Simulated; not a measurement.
All numbers below come from an electronic-structure code, DFT PBE, scalar-relativistic, plane waves, PAW. Settings: cutoff 420 eV, Γ-centred meshes spaced at most about 0.3 Å⁻¹, and about 0.25 Å⁻¹ or finer for metals (2π included), Gaussian smearing. No spin polarisation.

All energies are static (0 K, no zero-point motion).

Two forms of Zr₂BiF were relaxed alike.

1.

```yaml
crystal:
  lattice:
    - [3.51996, 0.00000, 0.00000]
    - [0.00000, 3.51996, 0.00000]
    - [0.00000, 0.00000, 6.65619]
  atoms:
    - { symbol: Zr, position: [0.00000, 0.00000, 0.75567] }
    - { symbol: Zr, position: [0.00000, 0.00000, 0.24433] }
    - { symbol: Bi, position: [0.50000, 0.50000, 0.50000] }
    - { symbol: F, position: [0.50000, 0.50000, 0.00000] }
```

2.

```yaml
crystal:
  lattice:
    - [3.85155, 0.00000, 0.00000]
    - [-1.92577, 3.33554, 0.00000]
    - [0.00000, 0.00000, 6.63145]
  atoms:
    - { symbol: Zr, position: [0.66667, 0.33333, 0.31215] }
    - { symbol: Zr, position: [0.33333, 0.66667, 0.68020] }
    - { symbol: Bi, position: [0.00000, 0.00000, 0.00448] }
    - { symbol: F, position: [0.66667, 0.33333, 0.64517] }
```

Problem. Which would you expect to be lower, and how large is the difference?

Solution. Cell 2 is lower, by 0.45 eV/atom. Cell 1 has space group P4/mmm (No. 123), 20.6 Å³/atom and no gap on its mesh; cell 2 has space group P3m1 (No. 156), 21.3 Å³/atom and no gap. Counting Bi or Zr atoms around F (for each partner element, those within 1.25 times its shortest distance or 1.15 times the sum of covalent radii, where it is the nearest in units of that sum or under 1.3; the shortest distance is added where it exceeds 1.18 times the sum of covalent radii), cell 1 has F 8 from 3.0 Å and cell 2 has F 4. The lower one is the more open, so pressure narrows the difference. In cell 1, Zr is surrounded by 4 F at 2.97 Å, 4 Bi at 3.02 Å and 6 Zr at 3.25–3.52 Å; Bi has 8 Zr at 3.02 Å, 2 F at 3.33 Å and 4 Bi at 3.52 Å; around F lie 8 Zr at 2.97 Å, 2 Bi at 3.33 Å and 4 F at 3.52 Å. In cell 2, around Zr on its first site lie 1 F at 2.21 Å, 3 Bi at 3.02 Å and 3 Zr at 3.30 Å; around Bi lie 6 Zr at 3.02–3.09 Å, 3 F at 3.26 Å and 6 Bi at 3.85 Å; F has 4 Zr at 2.21–2.24 Å and 3 Bi at 3.26 Å; 1 more site not described. Both come from invented guesses.

Spin–orbit coupling, which can matter for Bi, is left out. Cells relaxed within their symmetry can be saddle points.
